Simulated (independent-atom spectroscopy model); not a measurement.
Microprobe k-ratios of BaSeO₄

Material: BaSeO₄, density 4.856 g/cm³ (from a DFT-relaxed cell). k-ratios are calculated against notional pure-element standards by Monte Carlo with 8000 tracks; absorption is included, secondary fluorescence is not, and H to Be give no line. Absorption of lines under 1 keV comes from tables that are poor there, so their k-ratios are uncertain by tens of per cent; lines near an edge of the matrix are ill-defined too.

Input settings:

```yaml
task: "epma"
elements: ["Ba", "Se", "O"]
counts: [1, 1, 4]
density: 4.856   # g/cm^3
beam_energy: 25.0   # keV
take_off_angle: 40   # deg
```

Beam 25 keV at normal incidence, take-off angle 40°.

```csv
line,mass share (%),k-ratio,k / mass fraction,escaping fraction,mean depth (nm)
Ba Lα,49.0,0.446,0.91,0.85,790
Se Lα,28.2,0.112,0.40,0.22,900
O Kα,22.8,0.101,0.44,0.14,940
```

Run: 1.1 s of CPU time on 1 thread of Intel(R) Xeon(R) Processor @ 2.60GHz (shared host), peak memory 0.87 GiB. The time includes the standards where they had not yet been cached.
